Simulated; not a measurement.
# CmCu₃ in the AuCu3-type structure

Computed with an electronic-structure code (plane waves, PAW, 420 eV cutoff): PBE+U (U_eff = 4 eV on Cm 5f), scalar-relativistic, collinear spin, 8×8×8 k-mesh, Gaussian smearing of 0.05 eV. The datasets are the program's generated set soft_2.

```
CELL_PARAMETERS angstrom
4.16134 0.00000 0.00000
0.00000 4.16134 0.00000
0.00000 0.00000 4.16134
ATOMIC_POSITIONS crystal
Cm 0.00000 0.00000 0.00000
Cu 0.00000 0.50000 0.50000
Cu 0.50000 0.50000 0.00000
Cu 0.50000 0.00000 0.50000
```

The cell came from substitution into a structure type; no database entry of this phase was matched, which doesn't show that none exists.

The geometry is fixed. Moments are started on Cm in several ways. q is the propagation vector of an order in a doubled cell, in units of this cell's reciprocal vectors; doubled cells take an equivalent mesh or are counted from a ferromagnetic run in the same cell, unless said otherwise. Energies count from the first row, the state in which the cell was relaxed.

The starts:
- ferromagnetic
- no spin polarisation
- antiparallel, q = (0, 0, 1/2)
- antiparallel, q = (0, 1/2, 1/2)
- antiparallel, q = (1/2, 1/2, 1/2)

Problem. Which start ends lowest?

Solution. Lowest: ferromagnetic, though «antiparallel, q = (1/2, 1/2, 1/2)» and «antiparallel, q = (0, 0, 1/2)» lie within 1.3 meV/atom, too near to part.

| start | largest typed moment (μB) | ΔE (meV/atom) | gap on the mesh (eV) | P (GPa) | final spin moments (μB) |
| --- | --- | --- | --- | --- | --- |
| ferromagnetic | 7.57* | 0.0 | metal | 0.0 | Cm 6.88; Cu 0.06 |
| no spin polarisation | 0.00 | 1923.2 | metal | -3.0 | none |
| antiparallel, q = (0, 0, 1/2) | 7.00* | 1.3 | metal | 0.0 | Cm 6.89, -6.89; Cu 0.05, -0.05 |
| antiparallel, q = (0, 1/2, 1/2) | 7.00* | 3.2 | metal | 0.0 | Cm 6.88, -6.88 |
| antiparallel, q = (1/2, 1/2, 1/2) | 7.00* | 1.2 | metal | 0.0 | Cm 6.88, -6.88 |

A star marks runs that didn't start from the typed moments alone: they went on from the state of an earlier run.

The program noted a lower state or an instability beside: antiparallel, q = (0, 1/2, 1/2). The lower rows of the table may be what it saw.

The row without spin polarisation prices the pairing of the open shell's electrons, in one of several fillings that the shell can take under U, not a magnetic ordering energy.

Only orders that fit these small cells were tried, so the real crystal's order may be another.

These numbers lack spin–orbit coupling. Site moments are of spin, integrated over atomic spheres.

The state of the open shells isn't shown to be the lowest.

Timing: 7 of the runs behind this (inputs of 4 to 8 atoms) took 14 to 72 s of wall time each (median 32 s), on 2 threads (processor not recorded). The program was a development build.
